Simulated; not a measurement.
## RaCo, relaxed from a CuAu-type start to space group Pm-3m (read at 0.02 Å)

Computed with an electronic-structure code (plane waves, PAW, 600 eV cutoff): r²SCAN, scalar-relativistic, collinear spin, 8×8×8 k-mesh, Gaussian smearing of 0.05 eV; PAW files: the program's generated set soft_2.

```xyz
2
Lattice="4.0517 0.0000 0.0000 0.0000 4.0517 0.0000 0.0000 0.0000 4.0538" Properties=species:S:1:pos:R:3 pbc="T T T"
Ra    0.0000    0.0000    0.0000
Co    2.0258    2.0258    2.0269
```

The structure was built from a prototype; whether the compound forms in it isn't claimed.

Magnetic state: ferromagnetic, site spin moments Ra -0.16; Co 1.79 μB.

The cell is relaxed to zero pressure at this level.

Path: Γ–X–M–Γ–Z–R–A–Z | X–R | M–A, with Γ = (0.000, 0.000, 0.000), X = (0.000, 0.500, 0.000), M = (0.500, 0.500, 0.000), Z = (0.000, 0.000, 0.500), R = (0.000, 0.500, 0.500), A = (0.500, 0.500, 0.500) in reciprocal vectors of the calculation's cell.

Q: Is it a metal or an insulator, and if it has a gap, where are the band edges on this path?

A: A metal: bands cross the Fermi level.

Bands as a text map, energy in eV from the Fermi level (dashes), each leg drawn with the same width, + spin up, o spin down, # both:
```
  4.86 |o#  #        ooo   ooo#  #        oo                     #oo       
  4.57 |             # +    #             #    +     ++                +   
  4.29 |  ##        +  o   +#  ##        +   # o     o#         #    # o   
  4.00 |   +        o   #  o    +        o             +       +           
  3.71 |   o       #     ##     o       #     +      o o       o      +    
  3.43 |    #     +     +        #     +      o      ++       #       o    
  3.14 |     +   +o++   o+ #  o   +   +o++    +       o +    # +      +    
  2.86 |ooo  o+++o#oo+ # o#ooooo  o+++o#oo+  #         +o+++#o#o#    #     
  2.57 |   o  ooo+# oo  o       o  ooo+# oo +  o        #ooo++oo +  +  o   
  2.29 |    o   ++ ++###+++      o   ++ ++##o  +    #ooo+   +o++####o  +   
  2.00 |    +#++ o  ooooooo+     +#++ o  ooo#oooooooooo  +++o   o#oo#oooooo
  1.71 |++++  oooooo +o    ++++++  oooooo +ooooo    o  #oooooooo ooooooo   
  1.43 |   +         o #        +         o o+  #               +   o+  #  
  1.14 |    +       #   o +              #   o     o  +         o    o     
  0.86 |           oo  o o       +      oo    +  o +          oo      +  o 
  0.57 |      ooooo     ++         ooooo      o  +o  +  oooooo #      o  +o
  0.29 |     #     #    o o       #     #      +      +o               +   
  0.00 |---oo--------------o----oo-------------o+-+-+oo-------#--------o+-+
 -0.29 | ooo o    #      oooo ooo o    #        o+ +o  +                o+ 
 -0.57 |o     +  o           o     +  o          o+o o o    o#           o+
 -0.86 |ooooooooo#oo    oooooooooooooo#oo      oo#oooooo#ooo#ooo       oo#o
 -1.14 |       ++   oooooo          ++   oooooooooo#ooo  +++    ooooooooooo
 -1.43 |       oo+ooooooo           oo+ooooooo  +  o+++##ooo##oooooooo  +  
 -1.71 |+++++++###++    ++++++++++++###++     ++#+++#++#######+       ++#++
 -2.00 |      +  +#++++++          +  +#+++++++o    +##+     ++++++++++o   
 -2.29 |      o    o    +          o    o                     o            
 -2.57 |     +      #+++o+        +      #+++##++++++          #+++++##++++
 -2.86 |   ++#++++++ ooo+#+     ++#++++++ ooo  ++   +++++++++++ ooooo  ++  
        Γ      X      M      Γ      Z      R      A      ZX       RM      A
```

No spin–orbit coupling, a notable omission for heavy elements. The run wasn't fully tested for a lower electronic state. Site moments are of spin, integrated over atomic spheres. No antiparallel order was tried.

The r2SCAN single point behind this (2 atoms in its input) took 7.7 min of wall time on 2 threads (processor not recorded). The program was a development build.
